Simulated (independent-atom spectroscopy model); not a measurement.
Calculated for a thin film: kinematic factor at the mean atomic weight, Rutherford cross section in the laboratory frame with L'Ecuyer screening, area = atoms × cross section. Energy loss, isotope splitting and nuclear resonances are left out, resolution is ideal, and atoms about as light as the ion give no peak. Conditions: 2.3 MeV ⁴He ions, scattering angle 170°.

**Question.** Which composition gives this spectrum?

```tsv
energy (keV)	relative intensity
1466	47.4
1530	19.8
1985	61.5
2060	100.0
```

In this model the signal per atom, relative to the largest, is 0.0790 for the peak at 1466, 0.0992 for the peak at 1530, 0.615 for the peak at 1985, 1.00 for the peak at 2060.

A. K₂NdAgCl₆
B. K₂Nd₃Ag₂Cl₄
C. K₂Nd₂AgCl₄
D. K₂Nd₂Ag₂Cl₇

**Answer.** A. Assignments: 1466 Cl, 1530 K, 1985 Ag, 2060 Nd. Intensity over signal per atom gives Cl 47.4/0.0790 ≈ 600, K 19.8/0.0992 ≈ 200, Ag 61.5/0.615 ≈ 100, Nd 100.0/1.00 ≈ 100, in the ratio 6 : 2 : 1 : 1.
